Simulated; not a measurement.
# What DFT gives for HfOs

```yaml
crystal:
  lattice:
    - [3.19933, 0.00000, 0.00000]
    - [0.00000, 3.19933, 0.00000]
    - [0.00000, 0.00000, 3.19933]
  atoms:
    - { symbol: Os, position: [0.50000, 0.50000, 0.50000] }
    - { symbol: Hf, position: [0.00000, 0.00000, 0.00000] }
```

Method: r2SCAN, no spin polarisation; PAW, plane waves to 500 eV, 11×11×11 Γ-centred mesh, fermi-dirac occupations (width 0.1 eV), atoms fixed.

Q: Is there a gap?

A: It is a metal, with about 0.27 states/eV a cell as the mean within 0.25 eV of the Fermi level, mostly Hf d (40 %) and Os d (31 %).

Q: Is it stable against the elements?

A: -0.75 eV an atom against the elements' usual phases (free molecules for gases, crystals otherwise, with no correction for O₂ or N₂), so it is bound against them; other compounds may still compete. Relaxing would lower it.

Q: What do density and ELF say about some of the short contacts?

A: Os–Hf at 2.77 Å: least valence density 0.35 e/Å³ and ELF 0.24 there. Os–Os at 3.20 Å: least valence density 0.29 e/Å³ and ELF 0.51 there. Hf–Hf at 3.20 Å: least valence density 0.18 e/Å³ and ELF 0.20 there. Both are smooth PAW fields, read partly inside the augmentation spheres.

Q: Is the cell too large or too small?

A: The pressure is 10.8 GPa (compression positive), so with the atoms held at these fractions the cell would first expand.

Q: How is the charge shared?

A: Bader charges in e: Hf +1.68, Os -1.68. In the mean Hf gives up most and Os takes most.

Origin: a known structure type with other elements, at an estimated volume, so it need not be a known compound.

Cost: the run behind this (2 atoms in its input) needed 14 s on one thread (processor not recorded). The program was a development build.
